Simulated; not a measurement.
In the unnamed program at the PBE level (PAW), TaS2 in the hexagonal phase (P6_3/mmc; Ta on 2d, S on 4e) relaxes to a = 3.341 Å, c = 14.871 Å. Ta has 6 nearest neighbours from 2.48 Å (trigonal prismatic); S has 3 nearest neighbours from 2.48 Å (trigonal pyramidal). Its formation energy from the elements is -1.06 eV/atom, with no fitted shifts.

Electronic character: metallic (no gap).

The workflow started from a Materials Project entry (that database holds measured and hypothetical structures alike); the Crystallography Open Database files this formula in space group No. 194, but the cells were not matched. It is not the phase usual at ambient conditions (space group No. 164). The cell was relaxed with PBE under the symmetry of its start; its stability against distortions is not shown here. No spin polarisation was allowed. A crystal of weakly bound layers computed without a dispersion correction: the cell and the soft elastic constants depend strongly on that. The references are the lowest solids computed at this level, not always the standard phases. Scalar-relativistic: spin–orbit coupling is off unless named, which matters more the heavier the elements.

Potentials: the later of the program's two PAW sets.
